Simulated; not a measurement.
Simulated powder pattern, Cu Kα, λ = 1.54184 Å (kinematic, ideal powder, no thermal factors, no anomalous dispersion; the 30 strongest lines at most, above 1 %, up to 2θ = 90°):

```csv
2θ (°),I/Imax (%)
29.59,3.7
34.29,100
49.28,66
61.41,22
72.26,9.8
82.48,27
```

The pattern belongs to a structure relaxed with PBE in a plane-wave PAW code.

Which of these materials gives this?
A) HfC, rock salt
B) MgS, rock salt
C) MgH2, rutile
D) TaAs, I4_1md (Ta on 4a, As on 4a)

B, MgS, rock salt

Give the lattice parameters.

a = 5.230 Å.

Space group Fm-3m (rock salt). The PBE relaxation kept the symmetry of its start; phonons on a q-mesh show no instability. The volume moved by -28 % from the start of the relaxation.

Potentials: the later of the program's two PAW sets.
